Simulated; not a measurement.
MoSi2-type RaF2

Computed with an electronic-structure code (plane waves, PAW, 600 eV cutoff): PBE, scalar-relativistic, no spin polarisation, Γ-centred 8×8×8 mesh, 0.05 eV Gaussian smearing. The datasets are the program's generated set soft_2.

```
Ra F
1.0
    -1.88635    1.88635    3.99102
     1.88635   -1.88635    3.99102
     1.88635    1.88635   -3.99102
Ra F
1 2
Direct
  0.00000 0.00000 0.00000
  0.34152 0.34152 0.00000
  0.65848 0.65848 0.00000
```

The start was a prototype's sites filled with these elements. The Crystallography Open Database lists the compound in space group Fm-3m, so this is a trial structure.

The cell is relaxed to zero pressure at this level.

The cell has space group I4/mmm (read at 0.01 Å). In it the stress is 0.02, 0.02, -0.05, 0.00, 0.00, 0.00 GPa and the largest force component 0.001 eV/Å. Each change below starts from this cell, without further relaxation. Stress is in GPa, positive in compression, in the order xx, yy, zz, yz, xz, xy; energies are counted from the cell above.

Q: One atom was moved along a Cartesian axis, and these forces appeared. Which atom, and about how far?
| atom | Fx (eV/Å) | Fy | Fz |
| --- | --- | --- | --- |
| Ra1 | 0.000 | 0.000 | -0.054 |
| F2 | 0.000 | 0.000 | 0.027 |
| F3 | 0.000 | 0.000 | 0.027 |

A: Atom 1 (Ra) is moved by 0.02 Å along z; the energy changes by 0.5 meV per cell.

Q: One atom was moved along a Cartesian axis, and these forces appeared. Which atom, and about how far?
```tsv
atom	Fx (eV/Å)	Fy	Fz
Ra1	0.000	0.000	0.028
F2	0.000	0.000	0.066
F3	0.000	0.000	-0.094
```

A: Atom 3 (F) is moved by 0.02 Å along z; the energy changes by 0.9 meV per cell.

Q: What stress follows from an engineering strain of -1 % in xy, atoms carried along?

A: 0.03, 0.03, -0.04, 0.00, 0.00, 0.14 GPa; the energy changes by 0.2 meV per cell.
The change of the stress over the strain gives a clamped-atom stiffness of about 13.5 GPa for this component.

Q: What stress follows from an engineering strain of 1 % in yz, atoms carried along?

A: 0.03, 0.03, -0.04, -0.10, 0.00, 0.00 GPa; the energy changes by 0.2 meV per cell.
```tsv
atom	Fx (eV/Å)	Fy	Fz
Ra1	0.000	0.000	0.000
F2	0.000	-0.017	-0.001
F3	0.000	0.017	0.001
```
The change of the stress over the strain gives a clamped-atom stiffness of about 9.5 GPa for this component.

Q: All atoms and the cell are disturbed at random:
```
CELL_PARAMETERS angstrom
-1.90136 1.83011 3.95772
1.86922 -1.93828 3.99366
1.91584 1.95276 -4.00885
ATOMIC_POSITIONS crystal
Ra 0.97979 0.00320 0.98425
F 0.34386 0.33353 0.00579
F 0.67635 0.66327 0.00995
```
Give the energy change, the stress and the forces.

A: 21.2 meV per cell; stress 0.30, 0.33, -0.05, 0.27, 0.06, -0.14 GPa. The gap on the mesh goes from 4.68 eV to 4.75 eV.
```
atom  Fx (eV/Å)      Fy      Fz
 Ra1     -0.016   0.036   0.026
  F2      0.026   0.041   0.332
  F3     -0.010  -0.077  -0.359
```

Q: All atoms and the cell are disturbed at random:
```
CELL_PARAMETERS angstrom
-1.88222 1.93065 3.96239
1.90077 -1.88255 3.94842
1.84023 1.84056 -3.93965
ATOMIC_POSITIONS crystal
Ra 0.02475 0.00450 0.99980
F 0.33980 0.33824 0.01178
F 0.63545 0.65727 0.98842
```
Give the energy change, the stress and the forces.

A: 68.0 meV per cell; stress 1.84, 1.16, 3.84, -0.45, -0.06, 0.26 GPa. The gap on the mesh goes from 4.68 eV to 4.72 eV.
```
atom  Fx (eV/Å)      Fy      Fz
 Ra1      0.029  -0.052  -0.653
  F2     -0.013  -0.088   0.466
  F3     -0.016   0.140   0.187
```

Semilocal functionals underestimate band gaps, commonly by a third or more. Spin–orbit coupling, which matters for such heavy elements, is left out.

Timing: 7 timed runs behind this (PBE single point; inputs of 3 atoms) took 11 to 32 s of wall time each (median 21 s), on 2 threads (processor not recorded). The program was a development build.
